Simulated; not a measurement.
AcS in the zincblende structure

Method: PBE, scalar-relativistic; no spin polarisation; PAW, 600 eV, Γ-centred 3×3×3 mesh, 0.05 eV Gaussian smearing; PAW files: the program's generated set soft_2.

```
CELL_PARAMETERS angstrom
0.00000 6.76385 6.76385
6.76385 0.00000 6.76385
6.76385 6.76385 0.00000
ATOMIC_POSITIONS crystal
Ac 0.00000 0.00000 0.00000
S 0.12500 0.12500 0.12500
Ac 0.00000 0.00000 0.50000
S 0.12500 0.12500 0.62500
Ac 0.00000 0.50000 0.00000
S 0.12500 0.62500 0.12500
Ac 0.00000 0.50000 0.50000
S 0.12500 0.62500 0.62500
Ac 0.50000 0.00000 0.00000
S 0.62500 0.12500 0.12500
Ac 0.50000 0.00000 0.50000
S 0.62500 0.12500 0.62500
Ac 0.50000 0.50000 0.00000
S 0.62500 0.62500 0.12500
Ac 0.50000 0.50000 0.50000
S 0.62500 0.62500 0.62500
```

This is a trial structure made by placing the elements on a prototype's sites, so it needn't be the stable form.

The cell above (space group F-43m at a tolerance of 0.05 Å) comes from a relaxation within its symmetry on a finer mesh. All atoms were then moved at random (spread 0.15 Å) and the cell was relaxed without symmetry at fixed volume.

Problem. Is the structure a local minimum under this test?

Solution. It returns: the energy ends within 0.1 meV/atom of the undisturbed cell and space group F-43m is found again (tolerance 0.05 Å). The test covers only distortions that fit this cell.

Scalar-relativistic only: spin–orbit splittings of the heavy atoms' levels are missing. The k-mesh is coarse, so small energy differences aren't converged.

Wall time of the runs with 16 atoms in the input, where recorded: PBE single point, 29 s; PBE fixed-volume relaxation, 19 min. They ran on 2 threads of Arm Neoverse V2. Launch command: `dft run input.yaml --threads 2 --pin off --max-ram 3072MiB --backend cpu --events-out ev --progress --plain --runs-dir out`. The times give a sense of scale, and aren't a controlled comparison. The hosts were shared with other jobs. The program was a development build.
